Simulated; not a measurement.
CaMg2Bi2:
```xyz
5
Lattice="4.7354 0.0000 0.0000 -2.3677 4.1010 0.0000 0.0000 0.0000 7.5943" Properties=species:S:1:pos:R:3 pbc="T T T"
Ca     0.0000     0.0000     0.0000
Mg     2.3677     1.3670     2.8179
Mg     0.0000     2.7340     4.7764
Bi     0.0000     2.7340     1.7999
Bi     2.3677     1.3670     5.7944
```

Relaxed with PBEsol. Special points in fractions of this cell's reciprocal vectors: Γ (0.000, 0.000, 0.000); M (0.500, 0.000, 0.000); K (0.333, 0.333, 0.000); A (0.000, 0.000, 0.500); L (0.500, 0.000, 0.500); H (0.333, 0.333, 0.500).

**Question.** List the band energies nearest the valence-band maximum at these points for PBEsol with spin–orbit coupling (plane waves, PAW).

**Answer.** In eV from the valence-band maximum; about four levels below and three above (degenerate sets whole), none deeper than 8.9 eV; points with the same levels are listed once.

| k | below | above |
|---|---|---|
| Γ | -0.05 -0.05 0.00 0.00 | 0.01 0.01 0.38 0.38 |
| M | -2.29 -2.29 -1.63 -1.63 | 0.09 0.09 1.58 1.58 |
| K | -2.74 -2.74 -2.29 -2.29 | 0.90 0.90 2.03 2.03 |
| A | -1.07 -1.07 -0.65 -0.65 | 0.47 0.47 1.10 1.10 |
| L | -2.02 -2.02 -1.26 -1.26 | 0.57 0.57 0.61 0.61 |
| H | -1.98 -1.98 -1.65 -1.65 | 1.07 1.07 1.08 1.08 |

Space group P-3m1. The workflow started from a Materials Project entry (that database holds measured and hypothetical structures alike); the Crystallography Open Database files this formula in space group No. 164, but the cells were not matched. Whether it is the stable phase at ambient conditions was not checked. The PBEsol relaxation kept the symmetry of its start; whether a distortion lowers the energy is not shown.

Potentials: the later of the program's two PAW sets.
